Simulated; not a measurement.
### Question
Monolayer Sc2H2NO2 (M2XT2 MXene (fcc sites)-type, P-3m1 in the vacuum cell, 7 atoms) is relaxed with DFT-r²SCAN+D4 with PAW potentials. What in-plane lattice and thickness result?

### Answer
a = 3.193 Å; 6.82 Å between the outermost nuclei.

Electronic character: metallic. Work function: 2.18 eV. Bader charges: H +0.52, O -1.37, Sc +1.84, N -1.99 e.

The layer was typed in or built on a layer type; whether it exists free-standing was not checked. Symmetry was held in the r²SCAN+D4 relaxation; its stability against distortions is not shown here. The workflow began spin-polarised and lost its moments.

Potentials: the later of the program's two PAW sets.
